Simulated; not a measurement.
Here is the system:

CoPdO2:
```cif
data_CoO2Pd
_chemical_formula_sum 'Co1 Pd1 O2'
_space_group_name_H-M_alt 'P 1'
_space_group_IT_number 1
_cell_length_a 6.17170
_cell_length_b 6.17170
_cell_length_c 6.17170
_cell_angle_alpha 26.814
_cell_angle_beta 26.814
_cell_angle_gamma 26.814
loop_
_space_group_symop_operation_xyz
  'x, y, z'
loop_
_atom_site_label
_atom_site_type_symbol
_atom_site_fract_x
_atom_site_fract_y
_atom_site_fract_z
_atom_site_occupancy
Co1 Co 0.50000 0.50000 0.50000 1
Pd1 Pd 0.00000 0.00000 0.00000 1
O1 O 0.88718 0.88718 0.88718 1
O2 O 0.11282 0.11282 0.11282 1
```

This is the PBE-relaxed structure.

Question: All from the unnamed program at the PBE level (PAW), unless another level is named. Predict the electronic character.

Answer: metallic (no gap).

Question: What about the formation energy from the elements (no fitted shifts)?

Answer: -826 meV/atom.

Question: Predict the density of states at the Fermi level.

Answer: 0.18 states/eV per atom (mean over ±0.08 eV).

Question: Next, the gap with spin–orbit coupling?

Answer: none (metallic).

Space group R-3m. Symmetry was held in the PBE relaxation. The workflow began spin-polarised and lost its moments. No Hubbard U is applied. The compound may be a true metal, but semilocal functionals without U, or a wrong spin order, can also close a gap. The references are the lowest solids computed at this level, not always the standard phases (solids in place of the gases). Scalar-relativistic: spin–orbit coupling is off unless named, which matters more the heavier the elements.

Potentials: the earlier of the program's two PAW sets.
